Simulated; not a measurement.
# ThCrGe (BaPtSb-type structure)

Computed with an electronic-structure code (plane waves, PAW, 420 eV cutoff): PBEsol, scalar-relativistic, collinear spin, Γ-centred 8×8×8 mesh, 0.05 eV Gaussian smearing; PAW files: the program's generated set soft_2.

```cif
data_structure
_symmetry_space_group_name_H-M 'P 1'
_symmetry_Int_Tables_number 1
_cell_length_a 4.3710
_cell_length_b 4.3710
_cell_length_c 3.8823
_cell_angle_alpha 90.000
_cell_angle_beta 90.000
_cell_angle_gamma 120.000
_cell_volume 64.24
loop_
_atom_site_label
_atom_site_type_symbol
_atom_site_fract_x
_atom_site_fract_y
_atom_site_fract_z
_atom_site_occupancy
Th1 Th 0.00000 0.00000 0.00000 1
Cr1 Cr 0.66667 0.33333 0.50000 1
Ge1 Ge 0.33333 0.66667 0.50000 1
```

This is a trial structure made by placing the elements on a prototype's sites, so it needn't be the stable form.

Magnetic state: ferromagnetic, site spin moments Th 0.15; Cr 3.00 μB.

Cell and atoms are those of this level's equilibrium.

Path: Γ–M–K–Γ–A–L–H–A | L–M | H–K, with Γ = (0.000, 0.000, 0.000), M = (0.500, 0.000, 0.000), K = (0.333, 0.333, 0.000), A = (0.000, 0.000, 0.500), L = (0.500, 0.000, 0.500), H = (0.333, 0.333, 0.500) in reciprocal vectors of the calculation's cell.

Problem. Is it a metal or an insulator, and if it has a gap, where are the band edges on this path?

Solution. A metal: bands cross the Fermi level.

Levels between -5 and 3 eV from the Fermi level at the path's named points:
```tsv
point	spin	below E_F (eV)	above E_F (eV)
Γ	up	-3.33 -3.33 -3.00 -1.73 -1.73 -0.64 -0.45 -0.45	0.23 1.73 2.10 2.10 2.38 2.38 2.69
Γ	down	-2.48 -2.48 -2.14 -0.14	0.40 0.57 0.57 0.80 0.80 2.58 2.58 2.75 2.79 2.79 2.87
M	up	-2.68 -2.28 -2.27 -1.86 -1.78 -0.60	0.36 0.52 1.67 1.99 2.02 2.37 2.42 2.76
M	down	-4.41 -1.81 -1.29 -1.24	0.15 0.35 0.88 1.85 1.93 2.14 2.28 2.48 2.50 2.73
K	up	-4.25 -3.49 -2.70 -2.22 -1.97 -1.35 -1.12	0.81 1.08 1.33 1.47 1.81 2.45 2.50 2.78
K	down	-3.88 -2.74 -1.55 -0.86 -0.29	0.84 1.19 1.63 1.85 2.21 2.25 2.54 2.67 2.68
A	up	-4.53 -3.66 -3.66 -2.22 -2.22 -0.83	0.31 0.31 1.00 1.87 1.87 2.00 2.36 2.36 2.71 2.74 2.74
A	down	-4.37 -2.63 -2.63 -0.61 -0.61	0.98 0.98 1.14 1.15 2.70 2.70 2.73 2.77
L	up	-3.53 -3.52 -2.79 -1.79 -1.60 -1.42 -0.74 -0.67 -0.04	1.92 2.11 2.23 2.36 2.50 2.68 2.70
L	down	-3.04 -2.76 -2.44	0.24 0.55 0.60 0.69 1.37 1.76 2.09 2.37 2.54 2.61 2.81 2.82 2.92
H	up	-4.83 -2.65 -2.16 -1.67 -1.63 -0.94 -0.82 -0.79 -0.14	1.77 1.94 2.00 2.38 2.58 2.60 2.62
H	down	-4.13 -2.29 -0.72 -0.30	0.17 0.49 0.93 1.47 1.57 2.08 2.16 2.35 2.70 2.76 2.77 2.96
```

For elements this heavy, spin–orbit coupling would shift levels and gaps; it isn't included here. The run wasn't fully tested for a lower electronic state. Site moments are of spin, integrated over atomic spheres. Only parallel moments were tried, so the real magnetic order may be another.

Time and hardware: a run of the calculation behind this (3 atoms in its input, 2 SCF iterations) took 30 s of wall time on 4 threads (processor not recorded). The program was a development build.
